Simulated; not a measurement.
Input:

Starting cell, SnS (rock salt):

```xyz
4
Lattice="0.0000 5.6934 5.6934 2.8467 0.0000 2.8467 2.8467 2.8467 0.0000" Properties=species:S:1:pos:R:3 pbc="T T T"
Sn     2.8467     2.8467     2.8467
Sn     2.8467     5.6934     5.6934
S      0.0000     0.0000     0.0000
S      2.8467     2.8467     5.6934
```

A phonon eigenvector at L = (0.5, 0.0, 0.0) is frozen into this cell: atom i moves by Q times the vector below, so Q is the largest atomic displacement, in Å. The cell is held. (q is in reciprocal vectors of the primitive cell; the cell shown is doubled to hold the pattern.)

```tsv
atom	x	y	z
Sn1	-0.577	0.577	0.577
Sn2	0.577	-0.577	-0.577
```

Atoms not listed stay in place.

All values below come from LDA (plane waves to 420 eV, PAW, scalar-relativistic). k mesh 5×10×10 (Γ-centred), Fermi-Dirac smearing 0.05 eV. The energy includes the smearing's −TS. As the smearing reaches across the gap at some points, energies and forces of such displacements shift with the k mesh and the smearing. SnS was relaxed with its symmetry unable to fall. This is one of several known forms of SnS; the measured ambient cells at hand have space group No. 62. ΔE is measured from the undisplaced structure.

The scan covers Q from -0.280 to 0.280 Å in 13 points.

**Question.** Which space group does the distorted structure have?

**Answer.** R-3m (No. 166), lowered from Fm-3m.

**Question.** What is the energy change at Q = 0.280 Å?

**Answer.** 701 meV/cell.

**Question.** What harmonic wavenumber does the curvature at Q = 0 give?

**Answer.** 146 cm⁻¹.

(For displaced atoms, the force is minus the slope of the energy, and its curvature is a force constant, which sets phonon frequencies.)
